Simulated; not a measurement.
The cell whose phonons are given is a generated cell of Al2Au: the first start was made by placing the elements on the sites of a structure type, and the end was not matched to a known phase here, so it may be hypothetical.

Phonons of a relaxed structure of Al$_{2}$Au by density-functional perturbation theory (low response-accuracy setting, no LO–TO term) at Γ and zone-boundary points with q components 0 or ½ of the primitive reciprocal vectors. All values below come from PBE (plane waves to 420 eV, PAW, scalar-relativistic). Γ-centred k-mesh 12×12×12, Fermi–Dirac smearing 0.05 eV. The values are rounded to 5 cm⁻¹; in metals and narrow-gap cells they move by 10 % and more with mesh and smearing.

```xyz
6
Lattice="1.9941 -6.1245 0.0000 1.9941 6.1245 0.0000 0.0000 0.0000 4.1241" Properties=species:S:1:pos:R:3 pbc="T T T"
Al     1.9941    -5.1804     1.0310
Al     1.9941     5.1804     3.0930
Al     1.9941     3.0619     1.0310
Al     1.9941    -3.0619     3.0930
Au     1.9941    -1.2018     1.0310
Au     1.9941     1.2018     3.0930
```

Space group Cmcm (No. 63).

```tsv
q	wavenumbers (cm⁻¹; i marks imaginary)
Γ	30i, 0 (×3), 30, 65, 85, 120, 130, 135, 155, 185, 190, 230, 250, 265, 280 (×2)
S (½, 0, 0)	10, 30, 50 (×3), 55, 125 (×2), 135, 170, 190, 200, 210, 240 (×2), 245, 260, 265
Y (½, ½, 0)	40i, 35i, 5i, 0, 50, 65, 100, 120, 125, 150, 170, 175, 195, 205, 255, 270, 275, 280
Z (0, 0, ½)	25i (×2), 10 (×2), 45 (×2), 135 (×2), 140 (×2), 185 (×2), 225 (×2), 230 (×2), 280 (×2)
```

**Question.** What do these wavenumbers say about the structure?

**Answer.** It is dynamically unstable: imaginary modes at Γ (30i cm⁻¹), Y (½, ½, 0) (40i cm⁻¹), Z (0, 0, ½) (25i cm⁻¹).

**Question.** The atoms are displaced along the most unstable mode at Γ (largest move 0.15 Å) and cell and atoms are relaxed. What results?

**Answer.** The pattern moves Al by 0.43, Au by 1.00 (largest amplitude of each element, relative to the largest of all) and lowers the symmetry to P2₁/m (No. 11) in a cell of 6 atoms. On relaxation it does not go back: it reaches P4/nmm (No. 129), 0.12 eV/atom below the parent; volume +3.7 %.

Space group P4/nmm, origin choice 1 (No. 129); a = b = 3.8772 Å, c = 6.9489 Å, α = β = γ = 90.00°

```json
[
 {"atom": "Al", "site": "2c", "symmetry": "4mm", "x": "0.5000", "y": "0.0000", "z": "0.1304"},
 {"atom": "Al", "site": "2b", "symmetry": "-4m2", "x": "0.5000", "y": "0.5000", "z": "0.5000"},
 {"atom": "Au", "site": "2c", "symmetry": "4mm", "x": "0.0000", "y": "0.5000", "z": "0.2401"}
]
```

No spin polarisation in the result.
